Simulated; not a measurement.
## RaSe in the WC-type structure

Method: PBE, scalar-relativistic; no spin polarisation; PAW, 600 eV, 6×6×6 k-mesh, Gaussian smearing of 0.05 eV; PAW files: the program's generated set soft_2.

```
Ra Se
1.0
     4.65632    0.00000    0.00000
    -2.32816    4.03249    0.00000
     0.00000    0.00000    4.24885
Ra Se
1 1
Direct
  0.00000 0.00000 0.00000
  0.66667 0.33333 0.50000
```

This is a trial structure: the heavier alkaline earths' oxides and chalcogenides take the rock-salt structure.

Cell and atoms are those of this level's equilibrium.

Path: Γ–M–K–Γ–A–L–H–A | L–M | H–K, with Γ = (0.000, 0.000, 0.000), M = (0.500, 0.000, 0.000), K = (0.333, 0.333, 0.000), A = (0.000, 0.000, 0.500), L = (0.500, 0.000, 0.500), H = (0.333, 0.333, 0.500) in reciprocal vectors of the calculation's cell.

Levels between -5 and 3 eV from the Fermi level at the path's named points:
| point | below E_F (eV) | above E_F (eV) |
| --- | --- | --- |
| Γ | -1.55 -1.55 -0.85 | 0.85 1.45 |
| M | -2.87 -1.44 -1.24 | 1.39 |
| K | -2.65 -1.73 -1.49 | 2.54 |
| A | -3.34 -1.47 -1.47 |  |
| L | -2.35 -1.97 -1.95 | 2.49 |
| H | -2.74 -2.12 -1.13 |  |

Q: By these bands, is it a metal or an insulator, and if it has a gap, where are the band edges on this path?

A: An insulator with a gap of 1.70 eV on the path, the valence band topping at Γ and the conduction band bottoming at Γ; the smallest direct gap is 1.70 eV.

Formal charges Ra²⁺, Se²⁻ balance and leave closed shells on every ion, so a band insulator is expected, and the gap is 1.70 eV.

It ran for 25 s on 2 threads of AMD EPYC 7B13 (Zen 3), on a shared host, peak memory 0.73 GiB.

Kohn–Sham gaps of semilocal functionals lie under measured ones, often by a third or more. These numbers lack spin–orbit coupling.
